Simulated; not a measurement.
SiO$_{2}$:
```
CELL_PARAMETERS angstrom
      5.06468     0.00000     0.00000
      0.00000     5.06468     0.00000
      0.00000     0.00000     7.07986
ATOMIC_POSITIONS crystal
  Si 0.29127 0.29127 0.00000
  Si 0.20873 0.79127 0.25000
  Si 0.70873 0.70873 0.50000
  Si 0.79127 0.20873 0.75000
  O  0.24233 0.08702 0.17053
  O  0.41298 0.74233 0.42053
  O  0.75767 0.91298 0.67053
  O  0.58702 0.25767 0.92053
  O  0.74233 0.41298 0.57947
  O  0.91298 0.75767 0.32947
  O  0.25767 0.58702 0.07947
  O  0.08702 0.24233 0.82947
```

This is the HSE06-relaxed structure.

All from HSE06 in a plane-wave PAW code, unless another level is named. Give the Bader charges.

Si +3.36, O -1.68 e.

Space group P4_12_12. The cell was relaxed with HSE06 under the symmetry of its start.

Potentials: the later of the program's two PAW sets.
